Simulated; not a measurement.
IrPt (CsCl type, Pm-3m) at seven volumes, plane-wave PAW PBEsol, scaled uniformly. One row is withheld.

| V (Å³/atom) | P (GPa) |
|---|---|
| 13.512 | 37.54 |
| 13.957 | 22.68 |
| 14.402 | 10.31 |
| 14.848 | 0.00 |
| 15.293 | -8.57 |
| 15.739 | ? |
| 16.184 | -21.53 |

**Question.** Fit the shown pressures and predict the withheld one.

**Answer.** Third-order Birch–Murnaghan: P = (3/2)B₀(x^(7/2) − x^(5/2))[1 + (3/4)(B′ − 4)(x − 1)] with x = (V₀/V)^(2/3). Least squares on the six rows gives V₀ = 14.848 Å³/atom, B₀ = 312.2 GPa, B′ = 5.16. At V = 15.739, x = 0.9619 and P = -15.66 GPa. The run itself gave -15.67 GPa.

The start of the workflow was typed in or built on a structure type; neither database checked (COD, Materials Project) lists it. Whether it is the stable phase at ambient conditions was not checked. The cell was relaxed with PBEsol under the symmetry of its start. At this level the phase is mechanically unstable. The run is not spin-polarised. Its formation energy is positive at this level. Spin–orbit coupling is left out wherever it is not named.

Potentials: the earlier of the program's two PAW sets. The files were generated under PBE; for other functionals the program regenerates the frozen cores, and for LDA and PBEsol the local potential too.
